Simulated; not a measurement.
## PaGe (space group Fm-3m, from a cell of ThGe)

Computed with an electronic-structure code (plane waves, PAW, 420 eV cutoff): PBE+U (U_eff = 3 eV on Pa 5f), scalar-relativistic, collinear spin, Γ-centred 8×8×8 mesh, 0.05 eV Gaussian smearing; PAW files: the program's generated set soft_2.

Space group Fm-3m (No. 225). a = 5.975 Å, b = 5.975 Å, c = 5.975 Å, α = 90.00°, β = 90.00°, γ = 90.00°
```json
{"atom": "Pa", "site": "4b", "symmetry": "m-3m", "x": "0.5000", "y": "0.0000", "z": "0.0000"}
{"atom": "Ge", "site": "4a", "symmetry": "m-3m", "x": "0.0000", "y": "0.0000", "z": "0.0000"}
```

The start was a prototype's sites filled with these elements, not a measured cell.

Magnetic state: ferromagnetic, site spin moments Pa 0.89 μB.

The cell above was scaled in volume, with the cubic shape held. Energies are counted from the cell above.

Cell and atoms are those of this level's equilibrium.

The electronic state has lower symmetry than the lattice and leaves a non-hydrostatic stress of up to 0.5 GPa in this cell.

```json
{"V (Å³/atom)": "25.196", "ΔE (meV/atom)": "24.41", "P from the stress (GPa)": "5.61"}
{"V (Å³/atom)": "25.596", "ΔE (meV/atom)": "12.57", "P from the stress (GPa)": "3.91"}
{"V (Å³/atom)": "26.129", "ΔE (meV/atom)": "3.04", "P from the stress (GPa)": "1.85"}
{"V (Å³/atom)": "26.663", "ΔE (meV/atom)": "0.00", "P from the stress (GPa)": "-0.01"}
{"V (Å³/atom)": "27.196", "ΔE (meV/atom)": "2.88", "P from the stress (GPa)": "-1.71"}
{"V (Å³/atom)": "27.729", "ΔE (meV/atom)": "11.13", "P from the stress (GPa)": "-3.24"}
{"V (Å³/atom)": "28.529", "ΔE (meV/atom)": "32.48", "P from the stress (GPa)": "-5.27"}
{"V (Å³/atom)": "29.329", "ΔE (meV/atom)": "63.22", "P from the stress (GPa)": "-7.01"}
```

Do the energies and the pressures agree? Compare −ΔE/ΔV between neighbouring points (1 meV/Å³ = 0.1602 GPa) with the mean of their pressures.

```json
{"interval (Å³/atom)": "25.20 to 25.60", "−ΔE/ΔV (GPa)": "4.7", "mean P (GPa)": "4.8"}
{"interval (Å³/atom)": "25.60 to 26.13", "−ΔE/ΔV (GPa)": "2.9", "mean P (GPa)": "2.9"}
{"interval (Å³/atom)": "26.13 to 26.66", "−ΔE/ΔV (GPa)": "0.9", "mean P (GPa)": "0.9"}
{"interval (Å³/atom)": "26.66 to 27.20", "−ΔE/ΔV (GPa)": "-0.9", "mean P (GPa)": "-0.9"}
{"interval (Å³/atom)": "27.20 to 27.73", "−ΔE/ΔV (GPa)": "-2.5", "mean P (GPa)": "-2.5"}
{"interval (Å³/atom)": "27.73 to 28.53", "−ΔE/ΔV (GPa)": "-4.3", "mean P (GPa)": "-4.3"}
{"interval (Å³/atom)": "28.53 to 29.33", "−ΔE/ΔV (GPa)": "-6.2", "mean P (GPa)": "-6.1"}
```
They differ by 0.02 GPa at most.

What do the two routes give for V0, B0 and B0′?

A third-order Birch–Murnaghan fit of the energies: V0 = 26.66 Å³/atom, B0 = 89 GPa, B0′ = 3.9. A polynomial of P in ln V, with B = −dP/d ln V at P = 0: V0 = 26.66 Å³/atom, B0 = 89 GPa, B0′ = 4.0.

B0·V0 = 88.7 GPa × 26.66 Å³ = 14.76 eV/atom sets the scale: near the minimum ΔE ≈ ½ B0 V0 x², with x = V/V0 − 1, and a pressure of 0.9 GPa squeezes the volume by about 1 %. At the ends of the curve: x = −5.5 % predicts 22.3 meV/atom and the run gives 24.4; x = +10.0 % predicts 74.0 meV/atom and the run gives 63.2. The lopsidedness is anharmonic: atoms resist being pushed together more than being pulled apart.

With a Hubbard U or exact exchange the result depends on the state in which the open shell ends, and a lower one can't be excluded. Scalar-relativistic only: spin–orbit splittings of the heavy atoms' levels are missing. The order of the orbitals lowers the symmetry, along an axis that is one of several equivalent ones. Site moments are of spin, integrated over atomic spheres. A U this large suits insulating oxides and halides; in metallic or weakly ionic compounds it tends to overlocalise the f shell and to swell the cell, often by several per cent. Moments, order and f weight that it makes in a metal aren't predictions.

Timing: 8 of the runs behind this (inputs of 2 atoms) needed 13 to 26 s of wall time each (median 13 s), on 2 threads of Arm Neoverse V1. Launch command: `dft run input.yaml --threads 2 --pin off --max-ram 3072MiB --backend cpu --events-out ev --progress --plain --runs-dir out`. The hosts were shared with other jobs. The program was a development build.
